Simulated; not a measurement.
**CmSe in the CsCl-type structure**

Method: r²SCAN, scalar-relativistic; collinear spin; PAW, 500 eV, 10×10×10 k-mesh, Gaussian smearing of 0.05 eV. The datasets are the program's generated set soft_2.

```
CELL_PARAMETERS angstrom
3.62134 0.00000 0.00000
0.00000 3.62134 0.00000
0.00000 0.00000 3.62134
ATOMIC_POSITIONS crystal
Cm 0.00000 0.00000 0.00000
Se 0.50000 0.50000 0.50000
```

This is a trial structure: such lanthanide and actinide compounds mostly take the rock-salt structure.

Magnetic state: ferromagnetic, site spin moments Cm 7.25 μB.

The run above is the reference. The same cell was run again with other input settings; several of them aren't fit for production, so the rows show the settings' effect and aren't properties of the material.

| keys changed | outcome | ΔE (meV/atom) | P (GPa) | gap on the mesh (eV) | cell moment (μB) | largest force component (eV/Å) | SCF iterations | rough core-seconds | new warnings |
| --- | --- | --- | --- | --- | --- | --- | --- | --- | --- |
| none (reference) | converged | 0.0 | -0.1 | metal | 7.86 | 0.000 | – | – | – |
| scf.occupations.method: "gaussian" → "cold"; scf.occupations.width: 0.05 → 0.3 | converged | 0.0 | -0.2 | metal | 7.83 | 0.000 | 19 | 17 | – |
| accuracy: "medium"; hamiltonian.hubbard: {"sites": [{"species": "Cm", "l": "f", "u_eff": 5.0}], "double_counting": "amf"} | converged | – | -0.1 | metal | 7.87 | 0.000 | 18 | 16 | filled band counts differ across k points |
| scf.n_extra_bands: 32; basis.ecutwfc: 500 → "25.7 Ry" | converged | 20.7 | -0.1 | metal | 7.86 | 0.000 | 16 | 12 | cutoff below recommended |
| accuracy: "medium"; scf.mixing.preconditioner: "local_kerker" | converged | 0.0 | -0.1 | metal | 7.86 | 0.000 | 15 | 14 | – |
| scf.lower_state_search: "standard" | converged | 0.0 | -0.1 | metal | 7.86 | 0.000 | 16 | 14 | – |

These changes also left energy (to 0.1 meV/atom), pressure, gap, moment and forces as in the reference: scf.algorithm: "direct_min"; scf.lower_state_search: "off".

ΔE is the energy with the smearing extrapolated to zero. It is left out where the change alters the Hamiltonian or the spin treatment. The varied runs start from atomic densities (corrected by the program's trained start where that serves), with the default search for lower states unless a row changes it, while the reference went on from a saved state, so a magnet may end in another state whatever the setting.

What happens with these changes: scf.algorithm: "density_mixing"; kpoints.mp_grid.grid: [10, 10, 10] → [5, 5, 5]; basis.xc_grid: 1?

outcome converged, ΔE (meV/atom) 9.9, P (GPa) 0.1, gap on the mesh (eV) metal, cell moment (μB) 7.87, largest force component (eV/Å) 0.000, SCF iterations 16, rough core-seconds 2.7.

Around-mean-field double counting counts from each spin's mean occupation, so it hardly shifts a half-filled, fully polarised shell: those rows don't show that a U is idle.

2 further runs (cut off, refused for memory, with changed atoms or starts, or in doubt) are left out.

Of the reference: Without a U the 5f levels of Cm lie too near the Fermi level, so their share of the states there, and what hangs on it, is overstated. For elements this heavy, spin–orbit coupling would shift levels and gaps; it isn't included here. The run wasn't fully tested for a lower electronic state. Site moments are of spin, integrated over atomic spheres.

Hardware used for the timed runs behind this: 2 threads of AMD EPYC 9R45 (Zen 5). The hosts were shared with other jobs. The program was a development build.
